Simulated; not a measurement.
CF4 on a (111) slab of Cu (Fm-3m (No. 225)), 3 planes, outer planes Cu (top) and Cu (bottom), 1 a cell of 22.0 Å², relaxed and still whole (its atoms last):

```xyz
17
Lattice="5.0394 0.0000 0.0000 -2.5197 4.3642 0.0000 0.0000 0.0000 24.1356" Properties=species:S:1:pos:R:3 pbc="T T T"
Cu    1.2598    0.7274    8.0000
Cu    0.0000    2.9095    8.0000
Cu    3.7795    0.7274    8.0000
Cu    2.5197    2.9095    8.0000
Cu    2.5201    1.4554   10.0708
Cu    1.2601    3.6372   10.0702
Cu    0.0002    1.4554   10.0707
Cu   -1.2596    3.6371   10.0703
Cu   -1.2593    2.1830   12.1424
Cu    0.0010    0.0010   12.1387
Cu    1.2601    2.1831   12.1407
Cu    2.5200    0.0012   12.1391
F     3.8658   -0.4814   17.3899
C     3.8552   -0.4876   16.0530
F     3.2266    0.6050   15.6085
F     5.1123   -0.4957   15.5988
F     3.2162   -1.5783   15.6187
```

All numbers below come from DFT PBE+D3(BJ), scalar-relativistic, plane waves, PAW. Plane waves to 420 eV, a k mesh through Γ of 4×4×1 on the computed 17-atom cell and Gaussian smearing (0.10 eV); no spin polarisation. The cell repeats along c with a dipole correction in the vacuum.

It binds with 0.21 eV a molecule against the clean slab and the free molecule (no zero-point or thermal terms); its shortest contact is F–Cu 3.50 Å. Take first-order desorption with no barrier to adsorption, no reaction on the face and an assumed prefactor of 10^13 s⁻¹.

Q: How long does a molecule stay at 473 K?

A: τ = ν⁻¹·exp(E/k_BT) with k_BT = 0.0408 eV: E/k_BT = 5.2, so τ ≈ 2×10^-11 s. At about one hit a site a second (10⁻⁶ mbar) the coverage is near τ × 1 s⁻¹, so a layer needs more than atmospheric pressure.

Q: Where does its peak lie in a desorption experiment heated at 2 K/s?

A: The peak obeys E/(k_B·T_p²) = (ν/β)·exp(−E/k_BT_p). Solving gives T_p ≈ 81 K (E/k_BT_p = 30.2). An error of 0.1 eV in E moves it by about 38 K, and larger molecules have larger prefactors, which lowers it.

Q: Is this physisorption or chemisorption?

A: The contact of 3.50 Å is 1.85 times the sum of covalent radii, and deformation and lateral interaction add up to -0.05 eV; about 0.01 e cross the plane between them. This is physisorption.

Spin polarisation was left out, and a magnetic state may lie lower.

Wall time of the runs, where recorded: PBE+D3(BJ) cell relaxation, 3.8 s on 8 threads; PBE+D3(BJ) single point (3 runs, 5 to 17 atoms), 4.5 to 32 s each on 4 threads; PBE+D3(BJ) relaxation (4 runs, 5 to 17 atoms), 11 s to 7.7 min each on 4 to 8 threads. They ran on Arm Neoverse V2 or Intel Xeon Platinum 8259CL (Skylake/Cascade Lake). Launch command of the longest: `dft run input.yaml --threads 4 --pin off --max-ram 10240MiB --backend cpu --events-out ev --progress --plain --runs-dir out`. Each time covers all that its run computed. The hosts were shared, and the program was a development build.
